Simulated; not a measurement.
# Does relaxation matter for the field gradients of CdSe with arsenic replacing Se?

Start: a supercell of CdSe (wurtzite type, P6_3mc) built from an entry of the Crystallography Open Database (COD) (the entry's cell lengths or inner coordinates differ somewhat from later room-temperature determinations), with all atoms left at the host's positions.

```cif
data_Cd16AsSe15
_symmetry_space_group_name_H-M 'P3m1'
_symmetry_Int_Tables_number 156
_cell_length_a 8.6000
_cell_length_b 8.6000
_cell_length_c 14.0400
_cell_angle_alpha 90.000
_cell_angle_beta 90.000
_cell_angle_gamma 120.000
loop_
_atom_site_label
_atom_site_type_symbol
_atom_site_symmetry_multiplicity
_atom_site_Wyckoff_symbol
_atom_site_fract_x
_atom_site_fract_y
_atom_site_fract_z
Cd1 Cd 1 a 0.0000 0.0000 0.0000
Cd2 Cd 1 a 0.0000 0.0000 0.5000
Cd3 Cd 3 d 0.0000 0.5000 0.0000
Cd4 Cd 3 d 0.0000 0.5000 0.5000
Cd9 Cd 3 d 0.1667 0.8333 0.2500
Cd10 Cd 3 d 0.1667 0.8333 0.7500
Cd15 Cd 1 c 0.6667 0.3333 0.2500
Cd16 Cd 1 c 0.6667 0.3333 0.7500
As As 1 a 0.0000 0.0000 0.1925
Se18 Se 1 a 0.0000 0.0000 0.6925
Se19 Se 3 d 0.0000 0.5000 0.1925
Se20 Se 3 d 0.0000 0.5000 0.6925
Se25 Se 3 d 0.1667 0.8333 0.4425
Se26 Se 3 d 0.1667 0.8333 0.9425
Se31 Se 1 c 0.6667 0.3333 0.4425
Se32 Se 1 c 0.6667 0.3333 0.9425
```

One atom of each set is listed.

Level of theory: DFT, PBE, plane waves and PAW, scalar-relativistic, 420 eV cutoff, Γ-centred 3×3×2 k-points, Fermi–Dirac smearing 0.01 eV, cell charge -1.

The largest force at the start is 1.1 eV/Å. Relaxing the ions at fixed cell moves them by 0.140 Å at most (atom 1, Cd) and 0.064 Å rms.

```csv
site,moved (Å),first shell before,first shell after,V_zz before (10²¹ V/m²),η before
Cd1,0.140,"3 Se at 2.61 Å, 1 As at 2.70 Å","1 As at 2.54 Å, 3 Se at 2.67 Å",-2.97,0.00
Cd3,0.078,4 Se at 2.61–2.70 Å,4 Se at 2.63–2.66 Å,2.37,0.13
Cd4,0.031,4 Se at 2.61–2.70 Å,4 Se at 2.62–2.64 Å,3.56,0.12
Cd9,0.097,"3 Se at 2.61–2.70 Å, 1 As at 2.61 Å","1 As at 2.53 Å, 3 Se at 2.65–2.68 Å",-5.95,0.97
Cd10,0.019,4 Se at 2.61–2.70 Å,4 Se at 2.62–2.64 Å,2.06,0.01
Cd16,0.116,4 Se at 2.61–2.70 Å,4 Se at 2.62–2.64 Å,2.70,0.00
As,0.022,4 Cd at 2.61–2.70 Å,4 Cd at 2.53–2.54 Å,0.16,0.00
Se19,0.039,4 Cd at 2.61–2.70 Å,4 Cd at 2.62–2.65 Å,-3.44,0.32
Se20,0.043,4 Cd at 2.61–2.70 Å,4 Cd at 2.64 Å,-2.43,0.12
Se26,0.066,4 Cd at 2.61–2.70 Å,4 Cd at 2.62–2.67 Å,-2.63,0.35
Se32,0.034,4 Cd at 2.61–2.70 Å,4 Cd at 2.62–2.66 Å,-0.99,0.00
```

**Question.** How do the gradients change?

**Answer.** 

```json
{"site": "Cd1", "V_zz after": "-8.63", "η after": "0.00", "change of V_zz": "-5.66"}
{"site": "Cd3", "V_zz after": "-1.65", "η after": "0.90", "change of V_zz": "-4.02"}
{"site": "Cd4", "V_zz after": "1.01", "η after": "0.07", "change of V_zz": "-2.55"}
{"site": "Cd9", "V_zz after": "-8.63", "η after": "0.21", "change of V_zz": "-2.68"}
{"site": "Cd10", "V_zz after": "-0.84", "η after": "0.42", "change of V_zz": "-2.90"}
{"site": "Cd16", "V_zz after": "-1.83", "η after": "0.00", "change of V_zz": "-4.53"}
{"site": "As", "V_zz after": "2.25", "η after": "0.00", "change of V_zz": "+2.09"}
{"site": "Se19", "V_zz after": "-3.94", "η after": "0.60", "change of V_zz": "-0.50"}
{"site": "Se20", "V_zz after": "-0.38", "η after": "0.94", "change of V_zz": "+2.05"}
{"site": "Se26", "V_zz after": "-2.80", "η after": "0.86", "change of V_zz": "-0.17"}
{"site": "Se32", "V_zz after": "1.83", "η after": "0.00", "change of V_zz": "+2.82"}
```

The largest change of V_zz is on Cd1, from -2.97 to -8.63. Small gradients that grow severalfold: As (0.16 to 2.25). In per cent, |V_zz| changes by -72 to +191 on Cd, -84 to +15 on Se (all sites that start above 2, bar those whose gradient vanishes or changes sign or whose main axis turns by over 40°). Where |V_zz| stays above 0.1 and the axes keep their order, η moves most on Se20, from 0.12 to 0.94. On Se26, Cd3 V_xx and V_yy change places (or their axes turn by over 50°), so the two values of η hide a larger change. V_zz changes sign on Cd16 (same axis), Cd3 (axis turned by 18°), Cd10 (axis turned by 13°), Se32 (same axis). The table leaves out 5 of the 16 sites, with |V_zz| up to 4.43; their tensors move by 1.55 at most along any direction. The statements above cover all sites. The electronic state changes along with the positions (a gap opens), so the changes aren't those of geometry alone. The host's own positions weren't relaxed first, so part of the change far from the defect can be the host's relaxation.

The defect repeats with the cell of 32 atoms, so it feels its images: sites between two images don't show the values beside a lone defect, and zeros or small values of η there can come from the images' arrangement. Cd and Se carry a gradient in the pure host already, so the values there aren't the defect's effect alone. A uniform background compensates the cell's charge. Without spin–orbit coupling (the program notes it for Cd) the gradients can shift by some per cent, and by up to a factor of two, as the program warns.
Before: The run isn't spin-polarised, and a state with spin may lie lower. The defect cell has no gap above 0.1 eV on its mesh, so the values can hang on the smearing and the k-mesh. The neighbours have not yet relaxed around the defect (largest force 1.1 eV/Å), so a real crystal will differ.
After: The relaxation keeps the site symmetry 3m of the start, so the impurity can move only along its axis; a start off the site could end lower. With a gap of 0.2 eV on this mesh, small gradients can still move by 0.1 × 10²¹ V/m² or more as the k-mesh gets denser.

Timing: of two timed runs behind this (inputs of 32 atoms), the shorter took 2.2 min of wall time and the longer 6.6 min, on 4 threads of Arm Neoverse V1. Launch command: `dft run input.yaml --threads 4 --pin off --max-ram 8192MiB --backend cpu --events-out ev --progress --plain --runs-dir out`. The machines were shared, so the times are rough. The program was a development build.
